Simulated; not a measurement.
CF4:
Space group C2/c (No. 15); a = 8.3269 Å, b = 4.2126 Å, c = 8.2746 Å, α = γ = 90.00°, β = 119.87°

| atom | site | symmetry | x | y | z |
|---|---|---|---|---|---|
| F | 8f | 1 | 0.1088 | 0.4973 | 0.3942 |
| C | 4e | 2 | 0.0000 | 0.3156 | 0.2500 |
| F | 8f | 1 | 0.1026 | 0.1343 | 0.2063 |
(The calculation used a cell of 10 atoms; values per cell refer to that cell.)

Relaxed at zero pressure with the unnamed program at the r²SCAN+D4 level (PAW).

Problem. The volume is raised by 3 % and shape and atoms relax at that volume. What pressure results, and how do the axes share the change?

Solution. -0.2 GPa; a 0.9 %, b 1.0 %, c 1.0 %; the energy rises by 0 meV/atom.

Problem. The gap sampled on the k-mesh is 10.48 eV before. And after?

Solution. 10.42 eV.

Problem. Give the new structure.

Solution. 
Space group C2/c (No. 15); a = 8.4035 Å, b = 4.2556 Å, c = 8.3612 Å, α = γ = 90.00°, β = 119.89°

| atom | site | symmetry | x | y | z |
|---|---|---|---|---|---|
| F | 8f | 1 | 0.1079 | 0.4966 | 0.3928 |
| C | 4e | 2 | 0.0000 | 0.3168 | 0.2500 |
| F | 8f | 1 | 0.1017 | 0.1373 | 0.2068 |

The phase is kept; no other phase was compared at this pressure.

The workflow started from an entry of the Crystallography Open Database (COD). The r²SCAN+D4 relaxation kept the symmetry of its start; its stability against distortions is not shown here. The substance is a gas or liquid at ambient conditions.

Potentials: the later of the program's two PAW sets.
